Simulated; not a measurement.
Ag2S:
```
CELL_PARAMETERS angstrom
      2.32197    -3.38190     0.00000
      2.32197     3.38190     0.00000
      0.00000     0.00000     6.97601
ATOMIC_POSITIONS crystal
  Ag 0.12322 0.87678 0.75000
  Ag 0.87678 0.12322 0.25000
  Ag 0.50000 0.50000 0.50000
  Ag 0.50000 0.50000 0.00000
  S  0.73923 0.26077 0.75000
  S  0.26077 0.73923 0.25000
```

Cartesian axes are those of the cell as given.

Q: Give the high-frequency dielectric tensor and the Born effective charge tensors of the independent atoms from DFPT, LDA (plane waves, PAW).

A: 
ε∞:
```
13.6  0.00  0.00
0.00  11.9  0.00
0.00  0.00  10.3
```
Z* of atom 1 (Ag), rows: field, columns: displacement, in e:
```
1.33  0.00  0.00
0.00  0.97  0.00
0.00  0.00  0.60
```
Z* of atom 3 (Ag), rows: field, columns: displacement, in e:
```
 0.80   0.00   0.00
 0.00   0.86   0.02
 0.00  -0.21   1.04
```
Z* of atom 5 (S), rows: field, columns: displacement, in e:
```
-2.13   0.00   0.00
 0.00  -1.83   0.00
 0.00   0.00  -1.65
```

Space group Cmcm. The first step of the workflow began from a Materials Project structure, measured or hypothetical; the Crystallography Open Database copy checked does not list it. COD files the formula under space group No. 4, 14, so this cell is another polymorph or a model. Its standing as an ambient phase is unchecked. The LDA relaxation kept the symmetry of its start; phonons on a q-mesh show no instability. No spin polarisation was allowed. Spin–orbit coupling is left out wherever it is not named.

Potentials: the later of the program's two PAW sets.
